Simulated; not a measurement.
In the unnamed program at the r²SCAN level (PAW), ScBi in the rock salt structure (Fm-3m) relaxes to a = 6.011 Å. Sc has 6 nearest neighbours from 3.01 Å (octahedral); Bi has 6 nearest neighbours from 3.01 Å (octahedral). Its formation energy from the elements is -0.86 eV/atom, with no fitted shifts.

Electronic character: metallic (no gap).

The first step of the workflow began from a Materials Project structure, measured or hypothetical; the Crystallography Open Database copy checked does not list it. With Sc and Bi taken as one species the cell has the higher symmetry Pm-3m, so it may be an ordered model of a mixed-site phase. Whether it is the stable phase at ambient conditions was not checked. Symmetry was held in the r²SCAN relaxation; its stability against distortions is not shown here. The run is not spin-polarised. The references are the lowest solids computed at this level, not always the standard phases. Scalar-relativistic: spin–orbit coupling is off unless named, which matters more the heavier the elements.

Potentials: the later of the program's two PAW sets.
